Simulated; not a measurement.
# K₂SnHgSe₄: reading a single point

```
Sn Hg K Se
1.0
    -4.05758    4.05758    3.49512
     4.05758   -4.05758    3.49512
     4.05758    4.05758   -3.49512
Sn Hg K Se
1 1 2 4
Cartesian
  0.0000 0.0000 3.4951
  0.0000 0.0000 0.0000
  0.0000 4.0576 0.0000
  4.0576 0.0000 0.0000
  2.6601 2.6601 1.6518
  -1.3974 1.3974 1.8433
  1.3974 1.3974 5.1469
  1.3974 -1.3974 1.8433
```

Level: r2SCAN, no spin polarisation; 500 eV; 5×5×5 Γ-centred mesh; gaussian occupations (width 0.1184 eV); the program, fixed geometry.

Task: Is it stable against the elements?

Result: -0.87 eV an atom against the elements' usual phases (free molecules for gases, crystals otherwise, with no correction for O₂ or N₂), so it is bound against them; other compounds may still compete. Relaxing would lower it.

Task: Describe some of the short contacts.

Result: Sn–Se at 2.58 Å: least valence density 0.48 e/Å³ and ELF 0.53 there. Hg–Se at 2.70 Å: least valence density 0.38 e/Å³ and ELF 0.33 there. K–Se at 3.43 Å: least valence density 0.06 e/Å³ and ELF 0.04 there, a closed-shell (ionic or weak) contact. These are pseudo-fields; inside the PAW spheres they differ from the all-electron ones.

Task: Where is the largest force?

Result: The largest is on Se6 (and as large on other atoms): 0.25 eV/Å, components (0.04, -0.04, 0.25). It makes 39° with the line to a nearest neighbour, Sn1 at 2.58 Å, pointing towards it.

Task: What does the stress say?

Result: The pressure is 0.1 GPa (compression positive), so with the atoms held at these fractions the cell is close to zero pressure.

Task: Metal or insulator? Give the gap.

Result: The gap is 1.92 eV, indirect (the least direct gap found is 1.99 eV). A semilocal functional usually gives too small a gap.

Origin: a database entry at a rescaled volume. Caveats: no spin-orbit coupling, which can shift this gap by tenths of an eV.

Timing: the run behind this (8 atoms in its input) took 2.4 min of wall time on one thread (processor not recorded). The program was a development build.
